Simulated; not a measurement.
Calculated with an electronic-structure code: PbIF, vacancy hop by nudged elastic band

Launch command:

```bash
dft run input.yaml --threads 4 --pin off --max-ram 8192MiB --backend cpu --events-out ev --progress --plain --runs-dir out
```

The input file (plane waves):

```yaml
crystal:
  lattice:
    - [8.567412, 0.0, 0.0]
    - [0.0, 8.567412, 0.0]
    - [0.0, 0.0, 8.896167]
  atoms:
    - { symbol: Pb, position: [0.12704822, 0.12383925, 0.16362479] }
    - { symbol: Pb, position: [0.37278898, 0.37349487, 0.8373086] }
    - { symbol: I, position: [0.12150375, 0.12891587, 0.66345894] }
    - { symbol: I, position: [0.37333424, 0.37478498, 0.33787708] }
    - { symbol: F, position: [0.37178571, 0.11940082, 0.0022053] }
    - { symbol: F, position: [0.12416231, 0.37697532, 0.00445525] }
    - { symbol: Pb, position: [0.12651039, 0.62814291, 0.16555408] }
    - { symbol: Pb, position: [0.37545461, 0.87301759, 0.83405015] }
    - { symbol: I, position: [0.12546, 0.62258397, 0.66374653] }
    - { symbol: I, position: [0.3763675, 0.87187057, 0.3402139] }
    - { symbol: F, position: [0.37597771, 0.62367273, 0.00074258] }
    - { symbol: F, position: [0.11972423, 0.87448757, -0.00010202] }
    - { symbol: Pb, position: [0.62582421, 0.12324997, 0.16563589] }
    - { symbol: Pb, position: [0.87306373, 0.37329993, 0.83762021] }
    - { symbol: I, position: [0.62377396, 0.12368973, 0.66423284] }
    - { symbol: I, position: [0.87488943, 0.373919, 0.33293454] }
    - { symbol: F, position: [0.87312547, 0.12284211, 0.00282142] }
    - { symbol: Pb, position: [0.62213116, 0.6242344, 0.16544711] }
    - { symbol: Pb, position: [0.87461769, 0.87442469, 0.83723171] }
    - { symbol: I, position: [0.62513149, 0.62539002, 0.66561124] }
    - { symbol: I, position: [0.87829216, 0.87518316, 0.33914187] }
    - { symbol: F, position: [0.87157492, 0.62246996, -0.00224906] }
    - { symbol: F, position: [0.62207285, 0.87188475, -0.00208078] }
kpoints:
  mp_grid: { grid: [2, 2, 2] }
magnetization:
  spin_polarized: false
scf:
  occupations: { method: fermi_dirac, width: 0.1 }
hamiltonian:
  pseudopotentials: { kind: paw }
  xc: pbe
basis:
  ecutwfc: 420
neb:
  images: 3
  relax_end_points: true
  climbing: true
  f_tol: 0.1
  max_iterations: 40
  order_check: false
  final_atoms:
    - { symbol: Pb, position: [0.12704822, 0.12383925, 0.16362479] }
    - { symbol: Pb, position: [0.37278898, 0.37349487, 0.8373086] }
    - { symbol: I, position: [0.12150375, 0.12891587, 0.66345894] }
    - { symbol: I, position: [0.37333424, 0.37478498, 0.33787708] }
    - { symbol: F, position: [0.37178571, 0.11940082, 0.0022053] }
    - { symbol: F, position: [0.12416231, 0.37697532, 0.00445525] }
    - { symbol: Pb, position: [0.12651039, 0.62814291, 0.16555408] }
    - { symbol: Pb, position: [0.37545461, 0.87301759, 0.83405015] }
    - { symbol: I, position: [0.12546, 0.62258397, 0.66374653] }
    - { symbol: I, position: [0.3763675, 0.87187057, 0.3402139] }
    - { symbol: F, position: [0.37597771, 0.62367273, 0.00074258] }
    - { symbol: F, position: [0.11972423, 0.87448757, -0.00010202] }
    - { symbol: Pb, position: [0.62582421, 0.12324997, 0.16563589] }
    - { symbol: Pb, position: [0.87306373, 0.37329993, 0.83762021] }
    - { symbol: I, position: [0.62377396, 0.12368973, 0.66423284] }
    - { symbol: I, position: [0.87488943, 0.373919, 0.33293454] }
    - { symbol: F, position: [0.62431271, 0.37082556, -0.00191623] }
    - { symbol: Pb, position: [0.62213116, 0.6242344, 0.16544711] }
    - { symbol: Pb, position: [0.87461769, 0.87442469, 0.83723171] }
    - { symbol: I, position: [0.62513149, 0.62539002, 0.66561124] }
    - { symbol: I, position: [0.87829216, 0.87518316, 0.33914187] }
    - { symbol: F, position: [0.87157492, 0.62246996, -0.00224906] }
    - { symbol: F, position: [0.62207285, 0.87188475, -0.00208078] }
```

Origin of the cell: a database entry, scaled a little.

The cell is 2×2×1 cells of PbIF with one F taken out; atom 17 (F) hops into the empty site, 3.01 Å away before the end points are relaxed. All atoms were shaken by about 0.02 Å first.

Output (shortened):

```
Warning: neb: disabling space-group detection — the band's intermediate images generally break the endpoint symmetry, so no spatial operation reduces the k-mesh or symmetrises the density, ex […]
Pseudopotentials: kind: paw
Pseudopotential: Pb, paw, valence charge 14, recommended cutoff 420 eV (normal), Pb.paw
Pseudopotential: I, paw, valence charge 17, recommended cutoff 420 eV (normal), I.paw
Pseudopotential: F, paw, valence charge 7, recommended cutoff 420 eV (normal), F.paw
Functional definition: PBE
  exchange = pbe_x(kappa = kappa, mu = beta*pi^2/3)
  correlation = pbe_c(beta = beta)
parallel-image band execution: 3 concurrent image workers
NEB image 0
Crystal: 23 atoms, lattice volume = 652.984 Å³
Basis set: ecut = 420 eV, 12717 PW (Γ), exchange–correlation on 120×120×120 points (8 copies of the dense FFT grid, shifted against one another)
[… 9 lines left out …]
Initial density: superposition of atomic densities (neutral atoms: chi_scale 0, normalization atom), corrected by the library's trained network
Functional: x = pbe(κ = 0.804, μ = 0.219515), c = pbe(β = 0.066725)
SCF iter   1: F=—  HF=-161025.065872 eV  Δρ=2.09e-3  dr2=9.55e-2  defer=5
SCF iter   2: F=—  HF=-161025.056119 eV  Δρ=1.97e-3  dr2=4.36e-2  defer=13
SCF iter   3: F=—  HF=-161025.071594 eV  Δρ=4.01e-3  dr2=1.06e-1  defer=13  recentre
[… 5 lines left out …]
SCF iter   9: F=—  HF=-161025.049004 eV  Δρ=9.21e-6  dr2=5.68e-7  defer=13
SCF iter  10: F=—  HF=-161025.049004 eV  Δρ=4.21e-6  dr2=1.36e-7  defer=13
SCF iter  11: F=-161025.049004 eV  HF=-161025.049004 eV  Δρ=2.10e-6  dr2=4.21e-8
NEB iter   1: max|band force component| = 2.143e0 eV/Å  barrier→ = 1.2785 eV  barrier← = 1.2785 eV  Δτ_max = 0.1960 Å  (59 SCF iters)
NEB iter   2: max|band force component| = 2.845e-1 eV/Å  barrier→ = 0.6297 eV  barrier← = 0.6298 eV  CI = image 2  Δτ_max = 0.0851 Å  (32 SCF iters)
NEB iter   3: max|band force component| = 2.019e-1 eV/Å  barrier→ = 0.5439 eV  barrier← = 0.5440 eV  CI = image 2  Δτ_max = 0.0336 Å  (29 SCF iters)
NEB iter   4: max|band force component| = 8.786e-2 eV/Å  barrier→ = 0.5310 eV  barrier← = 0.5311 eV  CI = image 2  Δτ_max = 0.0179 Å  (26 SCF iters)
NEB iter   5: max|band force component| = 6.048e-2 eV/Å  barrier→ = 0.5270 eV  barrier← = 0.5271 eV  CI = image 2  Δτ_max = 0.0185 Å  (7 SCF iters)
NEB iter   6: max|band force component| = 6.899e-2 eV/Å  barrier→ = 0.5246 eV  barrier← = 0.5247 eV  CI = image 2  Δτ_max = 0.0000 Å  (7 SCF iters)
--- NEB band (5 images, 6 band iterations, 160 SCF iterations, 65 more in tests of the images' electronic states and relaxations of end points) ---
  forward barrier  = 0.524566 eV
  backward barrier = 0.524651 eV
  lagrangian_above_aufbau_ev (what the smearing adds, to first order; not taken off the barriers): saddle image -0.054608 eV, end points -0.073706 and -0.073911 eV
  climbing image's point = of an order that was not read
  energies are F+E_penalty+E_count in eV, relative to image 0
  image     s (Å)  Δ vs image 0  max|band force component| (eV/Å)
      0    0.0000      0.000000                                 —
      1    0.8804      0.264826                          6.899e-2
  *   2    1.7624      0.524566                          3.644e-2
      3    2.6434      0.265325                          6.841e-2
      4    3.5227     -0.000085                                 —
```

The converged band:

```csv
image,path over all atoms (Å),ΔF (eV),F x,y,z (Å)
0,0.00,0.000,7.55,1.01,0.01
1,0.88,0.265,7.02,1.53,0.01
2,1.76,0.525,6.42,2.13,0.01
3,2.64,0.265,5.81,2.74,0.01
4,3.52,0.000,5.29,3.26,0.01
```

Highest image (2), forces in eV/Å:

```xyz
23
Lattice="8.567 0.000 0.000 0.000 8.567 0.000 0.000 0.000 8.896" Properties=species:S:1:pos:R:3:forces:R:3 pbc="T T T" image=2
Pb    1.116    1.061    1.486    0.002    0.005    0.007
Pb    3.153    3.205    7.423   -0.002   -0.005   -0.007
I     1.096    1.043    5.937    0.000   -0.003    0.000
I     3.173    3.223    2.973    0.000    0.003    0.000
F     3.226    1.082    0.094   -0.010   -0.004   -0.004
F     1.043    3.183   -0.080    0.010    0.004    0.004
Pb    1.011    5.293    1.339   -0.015   -0.015    0.008
Pb    3.258    7.540    7.570    0.014    0.014   -0.008
I     1.142    5.424    5.946    0.006    0.006    0.003
I     3.127    7.409    2.963   -0.006   -0.006   -0.003
F     3.212    5.339    0.007   -0.003    0.003    0.000
F     1.057    7.494    0.007    0.003   -0.003    0.000
Pb    5.309    1.024    1.750    0.036    0.036   -0.018
Pb    7.527    3.242    7.160   -0.036   -0.036    0.018
I     5.322    1.037    5.818    0.002    0.002    0.004
I     7.514    3.229    3.091   -0.002   -0.002   -0.004
F     6.418    2.133    0.007    0.000    0.000    0.000
Pb    5.346    5.398    1.486    0.005    0.002    0.007
Pb    7.490    7.435    7.423   -0.005   -0.002   -0.007
I     5.328    5.378    5.937   -0.003    0.000    0.000
I     7.508    7.455    2.973    0.003    0.000    0.000
F     7.469    5.325   -0.080    0.004    0.010    0.004
F     5.368    7.508    0.094   -0.004   -0.010   -0.004
```

Barrier of this path: 0.52 eV forwards, 0.52 eV backwards, after 6 band iterations.

Caveats: no moments, though an odd count or open d shells may carry them; no spin-orbit coupling, though heavy elements are present; the k mesh is coarse if the cell is a metal; a small cell with a neutral vacancy and no spin, whose shape can make like sites unlike; the cell is held at a rescaled volume, and strain moves barriers; the hop was drawn among near neighbours and need not be the easiest path; few images and a loose tolerance, and neither the top nor the ends were tested for their order.

Time: 9.4 min on 4 threads of Arm Neoverse V1 (shared host), peak memory 4.2 GiB, from the program's own first density.
